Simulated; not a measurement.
Te$_{2}$W:
```
CELL_PARAMETERS angstrom
      3.55929     0.00000     0.00000
     -1.77965     3.08244     0.00000
      0.00000     0.00000    15.42197
ATOMIC_POSITIONS crystal
  Te 0.33333 0.66667 0.86763
  Te 0.66667 0.33333 0.13237
  Te 0.66667 0.33333 0.36763
  Te 0.33333 0.66667 0.63237
  W  0.33333 0.66667 0.25000
  W  0.66667 0.33333 0.75000
```

Relaxed with PBE. Special points in fractions of this cell's reciprocal vectors: Γ (0.000, 0.000, 0.000); M (0.500, 0.000, 0.000); K (0.333, 0.333, 0.000); A (0.000, 0.000, 0.500); L (0.500, 0.000, 0.500); H (0.333, 0.333, 0.500).

Problem. List the band energies nearest the valence-band maximum at these points for DFT-PBE with PAW potentials.

Solution. In eV from the valence-band maximum; about four levels below and three above (degenerate sets whole), none deeper than 8.9 eV; points with the same levels are listed once.

```tsv
k	below	above
Γ	-0.96 -0.96 -0.84 -0.22	2.96 2.96 2.99 2.99
M	-1.04 -1.02 -0.64 -0.56	1.65 1.67 1.90
K	-1.94 -1.94 -0.11 0.00	1.01 1.01 1.75
A	-0.96 -0.96 -0.96 -0.96 -0.38 -0.38	2.97 2.97 2.97 2.97
L	-1.03 -1.03 -0.60 -0.60	1.66 1.66 1.98 1.98
H	-1.96 -1.96 -0.06 -0.06	1.01 1.01 1.99 1.99
```

Space group P6_3/mmc. The workflow started from a Materials Project entry (that database holds measured and hypothetical structures alike); the Crystallography Open Database copy checked does not list it. COD files the formula under space group No. 31, so this cell is another polymorph or a model. Whether it is the stable phase at ambient conditions was not checked. The PBE relaxation kept the symmetry of its start; its stability against distortions is not shown here. The run is not spin-polarised. A crystal of weakly bound layers computed without a dispersion correction: the cell and the soft elastic constants depend strongly on that. Spin–orbit coupling is left out wherever it is not named.

Potentials: the later of the program's two PAW sets.
